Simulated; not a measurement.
ZnO:
```
ZnO
1.0
    0.00000     2.13376     2.13376
    2.13376     0.00000     2.13376
    2.13376     2.13376     0.00000
O Zn
1 1
Direct
  0.00000   0.00000   0.00000
  0.50000   0.50000   0.50000
```

Relaxed with r²SCAN. r²SCAN in a plane-wave PAW code gives a gap of 1.57 eV.

Q: What gap does HSE06 give on the same cell (PAW)?

A: 2.74 eV, 1.17 eV more. The hybrid was solved on a coarser mesh and at special points; its gap is the smallest among all of these.

```
k  v1 r²SCAN  c1 r²SCAN  v1 HSE06  c1 HSE06
-  ---------  ---------  --------  --------
Γ      -1.44       1.57     -1.22      2.74
X      -2.89       5.07         …         …
L       0.00       6.20         …         …
W      -2.10       7.72         …         …
K      -1.49       6.93         …         …
```

Q: Top valence (v1) and lowest conduction level (c1) in eV from each method's valence maximum (which need not be a listed point): supply the withheld HSE06 values.

A: 
- X, v1 HSE06: -2.79
- X, c1 HSE06: 6.44
- L, v1 HSE06: 0.00
- L, c1 HSE06: 7.29
- W, v1 HSE06: -2.27
- W, c1 HSE06: 9.21
- K, v1 HSE06: -1.54
- K, c1 HSE06: 8.34

Cost on shared cores: the r²SCAN run (SCF on a 11×11×11 mesh, then bands and DOS) roughly 8 core-seconds, the HSE06 run (SCF on 8×8×8, then a few points) around 60 core-seconds (rough); the tasks are unlike.

Space group Fm-3m (rock salt). This is a known high-pressure phase of the composition, computed here at zero pressure and temperature. Symmetry was held in the r²SCAN relaxation; of distortions, only those at the zone centre were tested. The volume moved by 16 % from the start of the relaxation.

Potentials: the later of the program's two PAW sets.
